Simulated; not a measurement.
BP:
```cif
data_BP
_chemical_formula_sum 'B1 P1'
_space_group_name_H-M_alt 'P 1'
_space_group_IT_number 1
_cell_length_a 3.19627
_cell_length_b 3.19627
_cell_length_c 3.19627
_cell_angle_alpha 60.000
_cell_angle_beta 60.000
_cell_angle_gamma 60.000
loop_
_space_group_symop_operation_xyz
  'x, y, z'
loop_
_atom_site_label
_atom_site_type_symbol
_atom_site_fract_x
_atom_site_fract_y
_atom_site_fract_z
_atom_site_occupancy
B1 B 0.00000 0.00000 0.00000 1
P1 P 0.75000 0.75000 0.75000 1
```

Relaxed with PBEsol. Independent-particle spectrum: no excitons, no local fields, no scissors shift; 0.1 eV broadening; ε₁ of the summed bands alone.

**Question.** Tabulate the dielectric function from PBEsol (plane waves, PAW).

**Answer.** 

```csv
E (eV),ε₁ xx,ε₂ xx
0.0,9.68,0.00
0.4,9.72,0.00
0.8,9.85,0.00
1.2,10.08,0.00
1.6,10.42,0.00
2.0,10.91,0.00
2.4,11.61,0.00
2.8,12.68,0.00
3.2,14.66,0.01
3.6,16.97,3.28
4.0,17.17,5.13
4.4,18.14,7.02
4.8,19.84,9.56
5.2,23.53,13.78
5.6,28.52,36.87
6.0,-13.14,33.75
6.4,-8.32,19.94
6.8,-9.27,14.32
7.2,-8.00,10.75
7.6,-6.86,8.79
8.0,-6.46,7.43
8.4,-5.89,6.25
8.8,-5.47,5.18
9.2,-5.11,4.31
9.6,-4.57,3.52
10.0,-3.99,2.94
10.4,-3.53,2.67
10.8,-3.17,2.44
11.2,-3.12,2.12
11.6,-2.72,1.82
12.0,-2.46,1.75
```

**Question.** From ε at 3.6 eV (xx: 16.97 + 3.28i), find n, k, the normal reflectivity and the absorption coefficient.

**Answer.** n = 4.14, k = 0.396, R = 38 %, α = 2kE/ħc = 140000 cm⁻¹.

With all bands, ε∞ without local fields is 9.71. DFPT, with local fields, gives 9.30.

Space group F-43m (zinc blende). The cell was relaxed with PBEsol under the symmetry of its start.

Potentials: the earlier of the program's two PAW sets. The files were generated under PBE; for other functionals the program regenerates the frozen cores, and for LDA and PBEsol the local potential too.
